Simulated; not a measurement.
ScPtN2 in space group R-3m (No. 166; Sc on 3b, Pt on 3a, N on 6c) at seven volumes, the unnamed program at the PBEsol level (PAW), shape and atoms relaxed at each. One row is withheld.

```
V (Å³/atom)  P (GPa)
-----------  -------
12.005         14.12
12.400          8.65
12.796          4.01
13.192         -0.01
13.588         -3.34
13.983             ?
14.379         -8.10
```

Problem. Fit the shown pressures and predict the withheld one.

Solution. Third-order Birch–Murnaghan: P = (3/2)B₀(x^(7/2) − x^(5/2))[1 + (3/4)(B′ − 4)(x − 1)] with x = (V₀/V)^(2/3). Least squares on the six rows gives V₀ = 13.195 Å³/atom, B₀ = 118.0 GPa, B′ = 5.07. At V = 13.983, x = 0.9621 and P = -5.91 GPa. The run itself gave -5.95 GPa.

The start of the workflow was typed in or built on a structure type; neither database checked (COD, Materials Project) lists it. Its standing as an ambient phase is unchecked. The cell was relaxed with PBEsol under the symmetry of its start; its stability against distortions is not shown here. No spin polarisation was allowed. Spin–orbit coupling is left out wherever it is not named.

Potentials: the earlier of the program's two PAW sets. The files were generated under PBE; for other functionals the program regenerates the frozen cores, and for LDA and PBEsol the local potential too.
